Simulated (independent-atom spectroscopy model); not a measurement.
X-ray reflectivity of CoSi₂ / TiN / MoSe₂ / SrTiO₃

Simulated: specular X-ray reflectivity by Parratt recursion with Névot-Croce roughness and Henke factors; no beam divergence or background; θ is the grazing angle of incidence, not 2θ. Photon energy 6930.3 eV; layers from the top.

```
 layer  density (g/cm³)  thickness (nm)  roughness of its top (nm)
 CoSi₂              4.3            5.11                       0.49
   TiN              4.5            11.8                       0.69
 MoSe₂             6.55            6.17                       0.95
SrTiO₃             5.12       substrate                       0.31
```

| θ (°) | log₁₀ R |
| --- | --- |
| 0.1 | -0.01 |
| 0.15 | -0.02 |
| 0.2 | -0.02 |
| 0.25 | -0.04 |
| 0.3 | -0.07 |
| 0.35 | -0.21 |
| 0.4 | -1.59 |
| 0.45 | -1.04 |
| 0.5 | -1.27 |
| 0.55 | -2.22 |
| 0.6 | -2.46 |
| 0.65 | -2.01 |
| 0.7 | -2.17 |
| 0.75 | -2.73 |
| 0.8 | -3.08 |
| 0.85 | -2.86 |
| 0.9 | -2.93 |
| 0.95 | -3.09 |
| 1 | -3.08 |
| 1.05 | -3.10 |
| 1.1 | -3.39 |
| 1.15 | -3.80 |
| 1.2 | -3.56 |
| 1.25 | -3.37 |
| 1.3 | -3.48 |
| 1.35 | -3.95 |
| 1.4 | -4.35 |
| 1.45 | -3.97 |
| 1.5 | -3.89 |
| 1.55 | -4.14 |
| 1.6 | -4.57 |
| 1.65 | -4.44 |
| 1.7 | -4.31 |
| 1.75 | -4.50 |
| 1.8 | -4.89 |
| 1.85 | -4.73 |
| 1.9 | -4.52 |
| 1.95 | -4.63 |
| 2 | -5.10 |
| 2.05 | -5.25 |

The reflectivity stays below one half from 0.4° on. Away from its ends the grid shows 7 minima deeper than 0.02 in log₁₀ R, and log₁₀ R is -5.2 at 2.05°.
